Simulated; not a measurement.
GaSe in space group P6_3/mmc (No. 194; Ga on 4f, Se on 4f), DFT-PBE with PAW potentials, all energies at zero smearing, with the estimated change up to a 700 eV cutoff added, with one set of potentials and settings (totals compare only within such a set). Cell of 8 atoms (4 Ga, 4 Se): -37013.221 eV.

```
element              reference phase  E (eV/atom)
-------  ---------------------------  -----------
Ga         Cmce, 4 atoms in the cell   -3783.0259
Se       P3_121, 3 atoms in the cell   -5469.0896
```

Formation energy per atom, worked out: (-37013.221 − 4×(-3783.0259) − 4×(-5469.0896))/8 = -0.595 eV/atom (-57 kJ per mol of atoms), at 0 K, without zero-point energy or fitted corrections.

The cell was relaxed with PBE under the symmetry of its start. The volume lies over 15 % above that of the usual cell of this phase: another minimum, or an error of the functional. A crystal of weakly bound layers computed without a dispersion correction: the cell and the soft elastic constants depend strongly on that. The references are the lowest solids computed at this level, not always the standard phases.

Potentials: the earlier of the program's two PAW sets.
